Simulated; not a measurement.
Consider the following.

SiC₂:
```xyz
6
Lattice="3.1564 0.0000 0.0000 0.0000 3.1564 0.0000 0.0000 0.0000 6.8696" Properties=species:S:1:pos:R:3 pbc="T T T"
Si     0.0000     0.0000     1.7174
Si     0.0000     0.0000     5.1522
C      0.0000     1.5782     0.6813
C      1.5782     0.0000     4.1162
C      0.0000     1.5782     6.1883
C      1.5782     0.0000     2.7535
```

This is the PBEsol-relaxed structure.

All from plane-wave PAW PBEsol, unless another level is named. Give the electronic character.

metallic (no gap).

Give the density of states at the Fermi level.

0.13 states/eV per atom (mean over ±0.08 eV).

Next, the formation energy from the elements (no fitted shifts)?

0.43 eV/atom.

Space group P4_2/mmc. The start of the workflow was typed in or built on a structure type; neither database checked (COD, Materials Project) lists it. Its standing as an ambient phase is unchecked. The PBEsol relaxation kept the symmetry of its start; of distortions, only those at the zone centre were tested. Its formation energy is positive at this level, so the cell may be metastable or incomplete. The references are the lowest solids computed at this level, not always the standard phases.

Potentials: the earlier of the program's two PAW sets. The files were generated under PBE; for other functionals the program regenerates the frozen cores, and for LDA and PBEsol the local potential too.
